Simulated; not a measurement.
AlV$_{2}$B$_{2}$ in space group P-6m2 (No. 187; V on 2h, Al on 1a, B on 1b, B on 1f), DFT-PBEsol with PAW potentials, all energies at zero smearing, with the estimated change up to a 700 eV cutoff added, with one set of potentials and settings (totals compare only within such a set). Cell of 5 atoms (2 V, 1 Al, 2 B): -6603.700 eV.

```csv
element,reference phase,E (eV/atom)
V,"Im-3m, 1 atoms in the cell",-2885.2974
Al,"Fm-3m, 1 atoms in the cell",-524.5512
B,"R-3m, 12 atoms in the cell",-152.6704
```

Formation energy per atom, worked out: (-6603.700 − 2×(-2885.2974) − 1×(-524.5512) − 2×(-152.6704))/5 = -0.643 eV/atom (-62 kJ per mol of atoms), at 0 K, without zero-point energy or fitted corrections.

The start of the workflow was typed in or built on a structure type; neither database checked (COD, Materials Project) lists it. Its standing as an ambient phase is unchecked. The cell was relaxed with PBEsol under the symmetry of its start; its stability against distortions is not shown here. The workflow began spin-polarised and lost its moments. The references are the lowest solids computed at this level, not always the standard phases.

Potentials: the earlier of the program's two PAW sets. The files were generated under PBE; for other functionals the program regenerates the frozen cores, and for LDA and PBEsol the local potential too.
